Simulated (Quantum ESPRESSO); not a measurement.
```cif
data_H8K4O8P4
_chemical_formula_sum 'H8 O8 P4 K4'
_space_group_name_H-M_alt 'C2/c'
_space_group_IT_number 15
_space_group_name_Hall '-C 2yc'
_cell_length_a 7.41355
_cell_length_b 7.45230
_cell_length_c 7.28889
_cell_angle_alpha 90.000
_cell_angle_beta 115.251
_cell_angle_gamma 90.000
loop_
_space_group_symop_operation_xyz
  'x, y, z'
  '-x, -y, -z'
  '-x, y, -z+1/2'
  'x, -y, z+1/2'
  'x+1/2, y+1/2, z'
  '-x+1/2, -y+1/2, -z'
  '-x+1/2, y+1/2, -z+1/2'
  'x+1/2, -y+1/2, z+1/2'
loop_
_atom_site_label
_atom_site_type_symbol
_atom_site_symmetry_multiplicity
_atom_site_Wyckoff_symbol
_atom_site_fract_x
_atom_site_fract_y
_atom_site_fract_z
_atom_site_occupancy
H1 H 8 f 0.12927 0.05980 0.39916 1
O1 O 8 f 0.11923 0.28651 0.16002 1
P1 P 4 e 0.00000 0.18220 0.25000 1
K1 K 4 e 0.00000 0.64302 0.25000 1
```
(The calculation used a cell of 12 atoms; values per cell refer to that cell.)

The geometry is that of Materials Project entry mp-642648, symmetrised and not relaxed again.

Question: What does PBEsol (pw.x of Quantum ESPRESSO, ONCV potentials, no spin-orbit coupling) give for the electronic structure near the Fermi level?

Answer: The PBEsol gap is direct, 4.97 eV at X. 

The structure is a Materials Project entry; no match was found in the copy of COD used, and its stability was not checked.
